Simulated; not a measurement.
Rb$_{2}$FeF$_{4}$:
```xyz
14
Lattice="2.9946 -6.7343 0.0000 2.9946 6.7343 0.0000 0.0000 0.0000 5.9892" Properties=species:S:1:pos:R:3 pbc="T T T"
Rb     2.9946     1.9251     0.0000
Rb     2.9946    -1.9251     0.0000
Fe     0.0000     0.0000     0.0000
F      2.9946     4.7416     0.0000
F      2.9946    -4.7416     0.0000
F      1.4973     0.0000     4.4919
F      4.4919     0.0000     4.4919
Rb     2.9946    -4.8092     2.9946
Rb     2.9946     4.8092     2.9946
Fe     2.9946     0.0000     2.9946
F      2.9946    -1.9927     2.9946
F      2.9946     1.9927     2.9946
F      4.4919     0.0000     1.4973
F      1.4973     0.0000     1.4973
```
The run is spin-polarised; directions of the spins, atom by atom: 0 0 ↑ 0 0 0 0 0 0 ↓ 0 0 0 0.

Relaxed with r²SCAN.

Problem. Tabulate the valence density and the electron localisation function along the shortest Fe–F contact (1.99 Å), plane-wave PAW r²SCAN.

Solution. 

| distance from Fe (Å) | density (e/Å³) | ELF |
|---|---|---|
| 0.20 | 26.90 | 0.84 |
| 0.30 | 19.15 | 0.79 |
| 0.40 | 12.34 | 0.71 |
| 0.50 | 7.31 | 0.61 |
| 0.60 | 4.03 | 0.49 |
| 0.70 | 2.05 | 0.34 |
| 0.80 | 0.99 | 0.20 |
| 0.90 | 0.58 | 0.11 |
| 1.00 | 0.52 | 0.12 |
| 1.10 | 0.61 | 0.28 |
| 1.20 | 0.86 | 0.56 |
| 1.30 | 1.33 | 0.76 |
| 1.39 | 2.19 | 0.80 |
| 1.49 | 3.71 | 0.79 |
| 1.59 | 5.96 | 0.74 |
| 1.69 | 8.65 | 0.65 |
| 1.79 | 11.25 | 0.53 |

The density is the valence pseudo-density with augmentation charge, so density and ELF within about 1 Å of a nucleus are not all-electron values.

Space group I4/mmm. The workflow started from a Materials Project entry (that database holds measured and hypothetical structures alike); the Crystallography Open Database copy checked does not list it. Whether it is the stable phase at ambient conditions was not checked. The cell was relaxed with r²SCAN under the symmetry of its start, as lowered by the spin order; whether a distortion lowers the energy is not shown. Magnetic state: antiferromagnetic, chosen from 5 collinear starts compared on coarse meshes (ties went to the first, and starts can fall back to one state), not a proven ground state. Other orbital occupations within this spin state were not tried. No Hubbard U is applied.

Potentials: the later of the program's two PAW sets.
